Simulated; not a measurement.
An unnamed-code run. Input:

Unnamed-code input:
```yaml
crystal:
  lattice:
    - [3.259867561, 0.0, 0.0]
    - [-1.6299337805, 2.8231281208, 0.0]
    - [0.0, 0.0, 9.1417184629]
  atoms:
    - { symbol: W, position: [0.3333333333, 0.6666666667, 0.25] }
    - { symbol: W, position: [0.6666666667, 0.3333333333, 0.75] }
    - { symbol: C, position: [0.3333333333, 0.6666666667, 0.8429148079] }
    - { symbol: C, position: [0.6666666667, 0.3333333333, 0.3429148079] }
    - { symbol: C, position: [0.6666666667, 0.3333333333, 0.1570851921] }
    - { symbol: C, position: [0.3333333333, 0.6666666667, 0.6570851921] }
kpoints:
  mp_grid: { grid: [14, 14, 5] }
basis: { xc_grid: 2 }
hamiltonian:
  xc: pbe
  dispersion: d3bj
  pseudopotentials: { paw: { folder: ./paw }, kind: paw }
scf:
  occupations: { method: gaussian, width: 0.05 }
relax:
  f_tol: 0.01
  max_steps: 60
  cell: { stress_tol: 0.015 }
output: { eigenvalues: true }
```

Output (shortened):

```
Relaxation: its limit of steps is 60 (relax.max_steps)
Pseudopotentials: kind: paw
Pseudopotential: W, paw, valence charge 14
Pseudopotential: C, paw, valence charge 4
Functional definition: PBE
Crystal: 6 atoms, lattice volume = 84.131 Å³
Basis set: ecut = 420 eV, 1651 PW (Γ), exchange–correlation on 48×48×128 points (8 copies of the dense FFT grid, shifted against one another)
Bands: 28, of which v1, the nominal top of the filled ones, is band 22 counted from 1 (21 counted from 0)
Symmetry: 24 space group operations
Space group: P63/mmc (ITA 194), of the structure as read, at distance tolerance 4.4e-5 Å
k-points: 72 of 980
Initial density: superposition of atomic densities (chi_scale 0.1, normalization cell, long waves kept (reshape's long-wave potential 0.00 eV rms))
Initial wavefunctions: pseudopotential atomic-orbital guess
Eigensolver: davidson
Functional: x = pbe(κ = 0.804, μ = 0.2195149727645171), c = pbe(β = 0.06672455060314922)
all-band conjugate gradients solve this SCF's bands
SCF 1 converged in 9 iterations: F = -21769.130592 eV  dr2 = 5.60e-9
relax step   1: F+E_penalty+E_count = -21769.13059248 eV  Δ(F+E_penalty+E_count) = +0.000e0 eV  max|allowed force component| = 1.305e-1 eV/Å  Δτ_max = 0.0000 Å  P = +0.101 GPa  Ω = 84.131 Å³  (9 SCF iters, dr2 threshold 1.00e-7 eV, accepted)
density extrapolation: transplant  |δρ|_rms = 6.193e-2 e/Å³  SAD shift = 5.641e-3 e/Å³
Crystal: 6 atoms, lattice volume = 83.627 Å³
Initial density: handed on by an earlier stage of this run
Initial wavefunctions: those handed on with the density
SCF 2 converged in 5 iterations: F = -21769.132532 eV  dr2 = 2.13e-8
relax step   2: F+E_penalty+E_count = -21769.13253200 eV  Δ(F+E_penalty+E_count) = -1.940e-3 eV  max|allowed force component| = 9.889e-2 eV/Å  Δτ_max = 0.0062 Å  P = +0.263 GPa  Ω = 83.627 Å³  energy of the carried Pulay correction = +5.782e-4 eV  (5 SCF …
density extrapolation: transplant  |δρ|_rms = 6.217e-2 e/Å³  SAD shift = 2.883e-3 e/Å³
Crystal: 6 atoms, lattice volume = 83.492 Å³
SCF 3 converged in 4 iterations: F = -21769.133806 eV  dr2 = 3.94e-7
relax step   3: F+E_penalty+E_count = -21769.13380617 eV  Δ(F+E_penalty+E_count) = -1.274e-3 eV  max|allowed force component| = 1.733e-2 eV/Å  Δτ_max = 0.0050 Å  P = +0.105 GPa  Ω = 83.492 Å³  energy of the carried Pulay correction = +7.332e-4 eV  (4 SCF …
density extrapolation: transplant  |δρ|_rms = 6.225e-2 e/Å³  SAD shift = 8.015e-4 e/Å³
Crystal: 6 atoms, lattice volume = 83.561 Å³
SCF 4 converged in 5 iterations: F = -21769.133764 eV  dr2 = 2.74e-9
relax step   4: F+E_penalty+E_count = -21769.13376378 eV  Δ(F+E_penalty+E_count) = +4.239e-5 eV  max|allowed force component| = 5.478e-4 eV/Å  Δτ_max = 0.0001 Å  P = -0.002 GPa  Ω = 83.561 Å³  energy of the carried Pulay correction = +6.535e-4 eV  (5 SCF …
Crystal: 6 atoms, lattice volume = 83.561 Å³
Initial wavefunctions: pseudopotential atomic-orbital guess (no wavefunctions were taken with the density)
SCF 5 converged in 6 iterations: F = -21769.133133 eV  dr2 = 8.44e-13
relax step   5: F+E_penalty+E_count = -21769.13313326 eV  Δ(F+E_penalty+E_count) = +6.305e-4 eV  max|allowed force component| = 4.675e-4 eV/Å  Δτ_max = 0.0000 Å  P = -0.013 GPa  Ω = 83.561 Å³  stress off target by 2.87e-2 GPa  SCF on the basis re-selected at …
density extrapolation: transplant  |δρ|_rms = 6.221e-2 e/Å³  SAD shift = 6.762e-4 e/Å³
Crystal: 6 atoms, lattice volume = 83.505 Å³
SCF 6 converged in 5 iterations: F = -21769.133196 eV  dr2 = 2.43e-10
relax step   6: F+E_penalty+E_count = -21769.13319603 eV  Δ(F+E_penalty+E_count) = -6.277e-5 eV  max|allowed force component| = 1.009e-4 eV/Å  Δτ_max = 0.0005 Å  P = -0.002 GPa  Ω = 83.505 Å³  energy of the carried Pulay correction = +5.828e-5 eV  (5 SCF …
Crystal: 6 atoms, lattice volume = 83.505 Å³
SCF 7 converged in 6 iterations: F = -21769.133161 eV  dr2 = 2.74e-13
relax step   7: F+E_penalty+E_count = -21769.13316144 eV  Δ(F+E_penalty+E_count) = +3.459e-5 eV  max|allowed force component| = 1.130e-4 eV/Å  Δτ_max = 0.0000 Å  P = -0.002 GPa  Ω = 83.505 Å³  stress off target by 3.60e-3 GPa  SCF on the basis re-selected at …
SCF converged after 6 iterations
Stability not checked: this state was not tested for a lower state beside it, because too few of the mixer's solves of this state at the end of the SCF gave a …
Free energy (F): -21769.133161 eV
Harris-Foulkes:  -21769.133161 eV  (|F-HF|=3.64e-12)
Internal energy: -21769.131607 eV  (E = F + TS)
E sigma→0 (E₀):  -21769.132384 eV
Entropy (-TS):   -0.001554 eV (-0.259 meV/atom)
Fermi energy:    9.864047 eV
--- Per-component energies (eV) ---
  E_band       = -470.729502
  E_kinetic    = 1177.238993
  E_local      = -3109.004227  (includes V_loc(G=0)·N_el)
  E_nonlocal   = 46.834578
  E_hartree    = 1227.561839
  E_xc         = -718.692180
  E_vxc        = -687.782024  (∫ρ·V_xc dr)
  E_paw        = -17553.666248  (= ΣΔE_a)
  E_vpaw       = -353.140862  (= ΣTr[D̂ρ^β])
  E_aug_tail   = 0.000368  (compensation charges beyond the density's cutoff)
  E_ewald      = -2838.020903
  E_disp       = -1.383827  (pairwise vdW)
  E_smearing   = -0.001554  (= −TS)
  E_closure    = 0.000000  (closes the sum)
  Σ components = -21769.133161   (vs F -21769.133161, Δ=0.00e0)
--- Forces (eV/Å), atoms counted from 1 ---
  atom   1  W      0.00000000     0.00000000     0.00000000
  atom   2  W      0.00000000     0.00000000     0.00000000
  atom   3  C      0.00000000     0.00000000     0.00011301
  atom   4  C      0.00000000     0.00000000     0.00011301
  atom   5  C      0.00000000     0.00000000    -0.00011301
  atom   6  C      0.00000000     0.00000000    -0.00011301
  max |Σ_I F_I| component: 1.11e-16 eV/Å
--- Stress (GPa, compression-positive) ---
       -0.003599       0.000000       0.000000
        0.000000      -0.003599       0.000000
        0.000000       0.000000       0.000144
  P = ⅓ Tr σ = -0.0024 GPa (-0.024 kbar)
  The stress holds the Pulay correction. Without it, at fixed plane waves, as pw.x and ABINIT print it: P = -0.1860 GPa
  The stress includes an estimate of the error left by incomplete SCF convergence (largest component  0.0000 GPa; it does not cover the PAW one-centre terms).
--- Band table (eV; the first three rows and the last of 72) ---
  k-point 0: bands = ["-64.2137", "-64.2137", "-28.4729", "-28.4729", "-28.4728", "-28.4728", "-28.3794", "-28.3776", "-5.0779", "-4.9795", "2.1196", "3.3099", "4.4346", "4.4346", "4.4466", "4.4466", "4.6584", "6.6606", "8.3969", "8.3969", "8.5207", "8.5207", …
  k-point 1: bands = ["-64.2137", "-64.2137", "-28.4729", "-28.4729", "-28.4728", "-28.4728", "-28.3792", "-28.3778", "-5.0687", "-4.9891", "2.1929", "3.1012", "4.4357", "4.4357", "4.4454", "4.4454", "4.9312", "6.4922", "8.4086", "8.4086", "8.5088", "8.5088", …
  k-point 2: bands = ["-64.2137", "-64.2137", "-28.4729", "-28.4729", "-28.4728", "-28.4728", "-28.3788", "-28.3782", "-5.0445", "-5.0141", "2.4048", "2.7295", "4.4386", "4.4386", "4.4423", "4.4423", "5.4812", "6.0525", "8.4393", "8.4393", "8.4775", "8.4775", …
  k-point 71: bands = ["-64.1974", "-64.1974", "-28.7612", "-28.7612", "-28.6653", "-28.6653", "-28.3312", "-28.3311", "-3.0599", "-3.0568", "2.0192", "2.0321", "5.2593", "5.2767", "5.5079", "5.5979", "6.6085", "6.6691", "8.0607", "8.1569", "9.3563", …
  band table: 28 of 28 bands, residual norms ≤ 1.0e-3 eV
--- Relaxed structure (5 steps of the walk, 5 accepted, 2 SCFs on fresh bases) ---
  F+E_penalty+E_count = -21769.13316144 eV   max|allowed force component| = 1.130e-4 eV/Å   (the final SCF, on the basis selected at the relaxed cell)
to start a new deck from the relaxed geometry:
  cell:  # Å, volume = 83.5049 Å³
    - [3.254225599615686, 0.0, 0.0]
    - [-1.627112799807843, 2.8182420389128313, 0.0]
    - [0.0, 0.0, 9.105123577138473]
  atoms:
    - { symbol: W, position: [0.33333333333333337, 0.6666666666666667, 0.24999999999999994] }
    - { symbol: W, position: [0.6666666666666667, 0.33333333333333337, 0.7499999999999998] }
    - { symbol: C, position: [0.33333333333333337, 0.6666666666666667, 0.8442125333698774] }
    - { symbol: C, position: [0.6666666666666667, 0.33333333333333337, 0.3442125333698775] }
    - { symbol: C, position: [0.6666666666666667, 0.33333333333333337, 0.15578746663012244] }
    - { symbol: C, position: [0.33333333333333337, 0.6666666666666667, 0.6557874666301224] }
```

Cost: very roughly 60 core-seconds on shared cores.

Space group P6_3/mmc. The start of the workflow was typed in or built on a structure type; neither database checked (COD, Materials Project) lists it. Whether it is the stable phase at ambient conditions was not checked. The PBE+D3(BJ) relaxation kept the symmetry of its start; whether a distortion lowers the energy is not shown. The run is not spin-polarised. Its formation energy is positive at this level, so the cell may be metastable or incomplete. Scalar-relativistic: spin–orbit coupling is off unless named, which matters more the heavier the elements.

Potentials: the earlier of the program's two PAW sets.

The unnamed code is a plane-wave DFT program.
